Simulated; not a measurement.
Given:

TiN (rock salt)

Space group Fm-3m (No. 225); a = 4.204 Å, b = 4.204 Å, c = 4.204 Å, α = 90.00°, β = 90.00°, γ = 90.00°

```tsv
atom	site	symmetry	x	y	z
Ti	4a	m-3m	0.0000	0.0000	0.0000
N	4b	m-3m	0.5000	0.5000	0.5000
```
(The calculation used a cell of 2 atoms; values per cell refer to that cell.)

Equation-of-state scan: isotropic scaling of the cell above, V₀ being its volume. Symmetry pins the atoms to their sites.

All values below come from PBEsol (plane waves to 420 eV, PAW, scalar-relativistic). k mesh 19×19×19 (Γ-centred), Fermi-Dirac smearing 0.05 eV. The energy includes the smearing's −TS. Stress and pressure are positive under compression. The relaxation of TiN began in Pnma and ended in this group. TiN is run without spin polarisation. TiN was relaxed with its symmetry unable to fall. ΔE is measured from the relaxed starting cell.

The scan covers V/V₀ from 0.840 to 1.160 in 9 points.

Problem. What is the fitted pressure derivative B₀′?

Solution. 4.2.

Problem. What bulk modulus B₀ follows from a third-order Birch-Murnaghan fit?

Solution. 300 GPa.

(Under strain, the slope of the energy per volume gives the stress and its curvature an elastic modulus.)
